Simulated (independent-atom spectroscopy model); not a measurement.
Model calculation of the angle-resolved photoelectron peak ratio of a uniform film on a substrate, with effective attenuation lengths from TPP-2M inelastic mean free paths (nominal band gaps) corrected for elastic scattering by the single-scattering albedo, Dirac-Hartree-Slater cross sections, magic-angle geometry in the dipole approximation. Angles are from the surface normal. Film LiF (2.38 g/cm³) on GaAs (5.32 g/cm³), photon energy 1486.7 eV, peaks F 1s (film) and Ga 2p3/2 (substrate).

Attenuation lengths: 3.06 nm for the film peak in the film, 1.63 nm for the substrate peak in the film and 0.826 nm in the substrate.

Task: The model is R = R∞·[1 − exp(−d/(L_f cos θ))]/exp(−d/(L_s cos θ)), with L_f and L_s the lengths of the film and substrate peaks in the film, and R∞ = 1.918 the ratio of the two bulk signals. How thick is the film?

```
emission angle (°)  film/substrate ratio
                 0                 0.310
                10                 0.316
                20                 0.334
                30                 0.368
                40                 0.428
                45                 0.474
                50                 0.535
                55                 0.621
```

Result: d = 0.41 nm. At normal emission 1 − exp(−d/L_f) = 0.126 and exp(−d/L_s) = 0.777, which gives R ≈ 0.310.
